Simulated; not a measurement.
AlB2:
Space group P6/mmm (No. 191); a = 3.009 Å, b = 3.009 Å, c = 3.280 Å, α = 90.00°, β = 90.00°, γ = 120.00°

| atom | site | symmetry | x | y | z |
|---|---|---|---|---|---|
| Al | 1a | 6/mmm | 0.0000 | 0.0000 | 0.0000 |
| B | 2d | -6m2 | 0.3333 | 0.6667 | 0.5000 |

Relaxed at zero pressure with PBE in a plane-wave PAW code.

Question: The volume is lowered by 9 % and shape and atoms relax at that volume. What pressure results, and how do the axes share the change?

Answer: 20.7 GPa; a -2.7 %, b -2.7 %, c -3.9 %; the energy rises by 46 meV/atom.

Question: Give the new structure.

Answer: 
Space group P6/mmm (No. 191); a = b = 2.9286 Å, c = 3.1516 Å, α = β = 90.00°, γ = 120.00°

| atom | site | symmetry | x | y | z |
|---|---|---|---|---|---|
| Al | 1a | 6/mmm | 0.0000 | 0.0000 | 0.0000 |
| B | 2d | -6m2 | 0.3333 | 0.6667 | 0.5000 |

The phase is kept; no other phase was compared at this pressure.

The cell was relaxed with PBE under the symmetry of its start.

Potentials: the later of the program's two PAW sets.
